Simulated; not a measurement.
One crystal and one scan (scan of one atom of the cell) at two levels, PBE-D3(BJ) (plane waves to 420 eV, PAW, scalar-relativistic) and PBEsol-D3(BJ) (plane waves to 420 eV, PAW, scalar-relativistic), each from its own relaxed cell and on its own mesh. The cell shown is that of PBE-D3(BJ).

Relaxed SnS₂ (CdI2 type):

```
SnS2
1.0
    7.33890     0.00000     0.00000
   -1.83473     3.17784     0.00000
    0.00000     0.00000     5.80763
Sn S
2 4
Direct
  0.00000   0.00000   0.00000
  0.50000   0.00000   0.00000
  0.16667   0.66667   0.25455
  0.66667   0.66667   0.25455
  0.33333   0.33333   0.74545
  0.83333   0.33333   0.74545
```

In this cell atom 1 (Sn, nearest neighbour S at 2.583 Å; its periodic images, 3.7 Å or more away, move with it) is moved by s along Cartesian [111], unit vector (0.577, 0.577, 0.577); all other atoms and the cell stay fixed.

E stands for the smeared free energy. SnS2 was relaxed with its symmetry unable to fall. The PAW data are the program's earlier set. Both scans cover s from -0.260 to 0.260 Å.

ΔE (meV/cell), each from the undisplaced structure of its own level:

```
s (Å)   PBE-D3(BJ)  PBEsol-D3(BJ)
------  ----------  -------------
-0.260         472       withheld
-0.208         301            313
-0.156         169            175
-0.104          75             78
-0.052          19             19
0.000            0              0
0.052           19             19
0.104           75             78
0.156          169            175
0.208          301            313
0.260          472       withheld
```

Task: Estimate the PBEsol-D3(BJ) value at -0.260 from the PBE-D3(BJ) value there and the ratio of the two levels in the two nearest given rows on that side of the minimum.

Result: At -0.208 and -0.156 the ratio PBEsol-D3(BJ)/PBE-D3(BJ) averages 1.038, which gives 1.038 × 472 = 490 meV/cell. The calculation gives 490 meV/cell, +3.8 % against PBE-D3(BJ).

(A displaced cell: forces are minus the slopes of the energy, force constants its curvatures, and phonons follow from these.)
